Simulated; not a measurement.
# Sb2Se3: gradients before and after relaxing the atoms

Start: a structure deposited in the COD, atoms as given.

```yaml
crystal:
  lattice:
    - [11.77000, 0.00000, 0.00000]
    - [0.00000, 3.96200, 0.00000]
    - [0.00000, 0.00000, 11.62000]
  atoms:
    - { symbol: Sb, position: [0.03050, 0.25000, 0.32800] }
    - { symbol: Sb, position: [0.96950, 0.75000, 0.67200] }
    - { symbol: Sb, position: [0.46950, 0.75000, 0.82800] }
    - { symbol: Sb, position: [0.53050, 0.25000, 0.17200] }
    - { symbol: Sb, position: [0.14780, 0.75000, 0.03970] }
    - { symbol: Sb, position: [0.85220, 0.25000, 0.96030] }
    - { symbol: Sb, position: [0.35220, 0.25000, 0.53970] }
    - { symbol: Sb, position: [0.64780, 0.75000, 0.46030] }
    - { symbol: Se, position: [0.05340, 0.25000, 0.87320] }
    - { symbol: Se, position: [0.94660, 0.75000, 0.12680] }
    - { symbol: Se, position: [0.44660, 0.75000, 0.37320] }
    - { symbol: Se, position: [0.55340, 0.25000, 0.62680] }
    - { symbol: Se, position: [0.13020, 0.75000, 0.44340] }
    - { symbol: Se, position: [0.86980, 0.25000, 0.55660] }
    - { symbol: Se, position: [0.36980, 0.25000, 0.94340] }
    - { symbol: Se, position: [0.63020, 0.75000, 0.05660] }
    - { symbol: Se, position: [0.21320, 0.25000, 0.19350] }
    - { symbol: Se, position: [0.78680, 0.75000, 0.80650] }
    - { symbol: Se, position: [0.28680, 0.75000, 0.69350] }
    - { symbol: Se, position: [0.71320, 0.25000, 0.30650] }
```

Atom numbers follow the list; atoms alike are taken as one site, whose name carries the number of the first.

Computed with an electronic-structure code: DFT, PBE, plane waves and PAW, scalar-relativistic, 420 eV cutoff, Γ-centred 3×7×3 k-points, Fermi–Dirac smearing 0.02 eV.

The largest force at the start is 0.44 eV/Å. Relaxing the ions at fixed cell moves them by 0.058 Å at most (atom 2, Sb) and 0.045 Å rms.

```json
{"site": "Sb1", "atom": "1", "moved (Å)": "0.058", "first shell before": "3 Se at 2.66 Å; also 3 Se at 3.22–3.26 Å", "first shell after": "3 Se at 2.71 Å; also 3 Se at 3.18 Å", "V_zz before (10²¹ V/m²)": "-13.00", "η before": "0.42"}
{"site": "Sb5", "atom": "5", "moved (Å)": "0.014", "first shell before": "3 Se at 2.58–2.78 Å; also 4 Se at 2.98–3.46 Å", "first shell after": "3 Se at 2.63–2.80 Å; also 4 Se at 3.01–3.45 Å", "V_zz before (10²¹ V/m²)": "-17.35", "η before": "0.01"}
{"site": "Se9", "atom": "9", "moved (Å)": "0.055", "first shell before": "1 Sb at 2.58 Å; also 2 Sb at 2.98 Å", "first shell after": "1 Sb at 2.63 Å; also 4 Sb at 3.01–3.18 Å", "V_zz before (10²¹ V/m²)": "16.66", "η before": "0.82"}
{"site": "Se13", "atom": "13", "moved (Å)": "0.050", "first shell before": "2 Sb at 2.66 Å, angle 96°; also 1 Sb at 3.26 Å", "first shell after": "2 Sb at 2.71 Å, angle 94°; also 1 Sb at 3.18 Å", "V_zz before (10²¹ V/m²)": "-28.6", "η before": "0.25"}
{"site": "Se17", "atom": "17", "moved (Å)": "0.035", "first shell before": "3 Sb at 2.66–2.78 Å", "first shell after": "3 Sb at 2.71–2.80 Å", "V_zz before (10²¹ V/m²)": "9.08", "η before": "0.66"}
```

(1) How do the gradients change?

Answers

(1) 

```json
{"site": "Sb1", "atom": "1", "V_zz after": "-10.43", "η after": "0.50", "change of V_zz": "+2.57"}
{"site": "Sb5", "atom": "5", "V_zz after": "-13.74", "η after": "0.02", "change of V_zz": "+3.61"}
{"site": "Se9", "atom": "9", "V_zz after": "15.27", "η after": "0.95", "change of V_zz": "-1.39"}
{"site": "Se13", "atom": "13", "V_zz after": "-26.4", "η after": "0.12", "change of V_zz": "+2.18"}
{"site": "Se17", "atom": "17", "V_zz after": "7.57", "η after": "0.55", "change of V_zz": "-1.51"}
```

The largest change of V_zz is on Sb5, from -17.35 to -13.74. In per cent, |V_zz| changes by -21 to -20 on Sb, -17 to -8 on Se (all sites that start above 0.5).

Without spin–orbit coupling (the program notes it for Sb) the gradients can shift by some per cent, and by up to a factor of two, as the program warns. With these PAW files V_zz is typically within 2 to 3 % of all-electron values, but misses above 10 % occur on Sb.

Time and hardware: of two timed runs behind this (inputs of 20 atoms), the shorter needed 54 s of wall time and the longer 2.8 min, on 2 threads of Intel Xeon Platinum 8488C (Sapphire Rapids). Launch command: `dft run input.yaml --threads 2 --pin off --max-ram 5120MiB --backend cpu --events-out ev --progress --plain --runs-dir out`. The hosts were shared, so the times are rough. The program was a development build.
